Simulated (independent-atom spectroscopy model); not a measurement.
Simulated without chemical shifts from Dirac-Slater cross sections, dipole angular factors and TPP-2M paths; analyser transmission is flat. The TPP-2M gap parameter is set to 0, which shortens the paths if the solid is an insulator. Listed are full shells bound by more than 14 eV, with kinetic energy above 150 eV and area above 1 % of the strongest (a doublet is listed only if both partners pass the cuts on binding and kinetic energy, and then whole if its stronger partner passes 1 %); Auger lines and the 2s levels of N, O and F are left out, and shallow levels are bands in real solids. Conditions: photon energy 1253.6 eV, 90° between source and analyser; density 3.605 g/cm³.

**Question.** Every element of the compound shows at least one peak. Which elements are present, and in what ratio?

```csv
binding energy (eV),relative intensity
37.2,11.3
49.3,7.7
66.3,5.9
88.6,13.4
512.1,50.3
519.8,25.7
532.0,100.0
626.7,24.0
```

In this model the signal per atom, relative to the largest, is 1.00 for the peak at 512.1, 0.133 for the peak at 88.6, 0.497 for the peak at 532.0.

**Answer.** Mg₂VO₄. Assignments: 37.2 V 3p, 49.3 Mg 2p, 66.3 V 3s, 88.6 Mg 2s, 512.1 V 2p3/2, 519.8 V 2p1/2, 532.0 O 1s, 626.7 V 2s. Intensity over signal per atom gives V 50.3/1.00 ≈ 50, Mg 13.4/0.133 ≈ 100, O 100.0/0.497 ≈ 200, in the ratio 1 : 2 : 4.
